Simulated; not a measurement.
Bi2NiTe4:
```yaml
crystal:
  lattice:
    - [4.22289, 0.00000, 0.00000]
    - [-2.11145, 3.65713, 0.00000]
    - [0.00000, 0.00000, 48.00000]
  atoms:
    - { symbol: Te, position: [0.00000, 0.00000, 0.61073] }
    - { symbol: Bi, position: [0.66667, 0.33333, 0.42619] }
    - { symbol: Te, position: [0.66667, 0.33333, 0.52840] }
    - { symbol: Bi, position: [0.33333, 0.66667, 0.57381] }
    - { symbol: Te, position: [0.33333, 0.66667, 0.47160] }
    - { symbol: Ni, position: [0.00000, 0.00000, 0.50000] }
    - { symbol: Te, position: [0.00000, 0.00000, 0.38927] }
```
The run is spin-polarised; directions of the spins, atom by atom: 0 0 0 0 0 ↑ 0.
Free-standing layer in the xy plane with vacuum along z and no interaction between images.

Relaxed with r²SCAN+D4.

Question: All from DFT-r²SCAN+D4 with PAW potentials, unless another level is named. Give the electron affinity (Kohn–Sham).

Answer: 4.25 eV.

Question: And the hole effective mass from the band curvatures along x and along y, in the valley at k = (0.143, 0.143, 0) in fractional coordinates, on the K–Γ line, 57 % of the way from K?

Answer: 0.25 along x, 0.50 along y (mₑ). These are not the principal masses, since this valley's axes lie along and across the K–Γ line, tilted from x and y.

Question: Predict the ionisation potential (Kohn–Sham).

Answer: 4.84 eV.

Space group P-3m1 (MnBi2Te4-type). The layer was typed in or built on a layer type; whether it exists free-standing was not checked. The cell was relaxed with r²SCAN+D4 under the symmetry of its start; its stability against distortions is not shown here. Magnetic state: ferromagnetic, the only order run, not a proven ground state. The cell computed holds one magnetic atom, so no antiferromagnetic order was within reach. Other orbital occupations within this spin state were not tried. No Hubbard U is applied. Spin–orbit coupling is left out wherever it is not named.

Potentials: the later of the program's two PAW sets.

Edges and masses are those of Kohn–Sham bands, whose gap is no quasiparticle gap.
